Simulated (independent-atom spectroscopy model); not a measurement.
Peak areas are calculated for a homogeneous solid (computed cross sections, dipole angular factors, TPP-2M paths, tabulated binding energies of the elements, no chemical shifts). The TPP-2M gap parameter is set to 0, which shortens the paths if the solid is an insulator. Listed are full shells bound by more than 14 eV, with kinetic energy above 150 eV and area above 1 % of the strongest (a doublet is listed only if both partners pass the cuts on binding and kinetic energy, and then whole if its stronger partner passes 1 %); Auger lines and the 2s levels of N, O and F are left out, and shallow levels are bands in real solids. Conditions: photon energy 1253.6 eV, 60° between source and analyser; density 3.482 g/cm³.

Question: Which composition gives this spectrum?

```tsv
binding energy (eV)	relative intensity
18.3	6.9
21.1	3.8
34.8	4.9
37.2	12.1
37.5	1.3
66.3	5.9
120.5	43.2
224.6	15.2
243.3	7.0
294.6	42.0
297.3	21.4
319.2	5.8
378.6	30.5
512.1	53.6
519.8	27.4
532.0	100.0
626.7	24.0
980.4	69.1
1003.3	44.8
```

In this model the signal per atom, relative to the largest, is 0.202 for the peak at 294.6, 1.00 for the peak at 980.4, 0.388 for the peak at 512.1, 0.181 for the peak at 532.0.

A. K₃NdV₂O₈
B. K₂NdV₃O₁₆
C. K₂NdV₃O₁₀
D. K₂Nd₂V₃O₆

Answer: A. Assignments: 18.3 K 3p, 21.1 Nd 5p, 34.8 K 3s, 37.2 V 3p, 37.5 Nd 5s, 66.3 V 3s, 120.5 Nd 4d, 224.6 Nd 4p3/2, 243.3 Nd 4p1/2, 294.6 K 2p3/2, 297.3 K 2p1/2, 319.2 Nd 4s, 378.6 K 2s, 512.1 V 2p3/2, 519.8 V 2p1/2, 532.0 O 1s, 626.7 V 2s, 980.4 Nd 3d5/2, 1003.3 Nd 3d3/2. Intensity over signal per atom gives K 42.0/0.202 ≈ 210, Nd 69.1/1.00 ≈ 69, V 53.6/0.388 ≈ 140, O 100.0/0.181 ≈ 550, in the ratio 3 : 1 : 2 : 8.
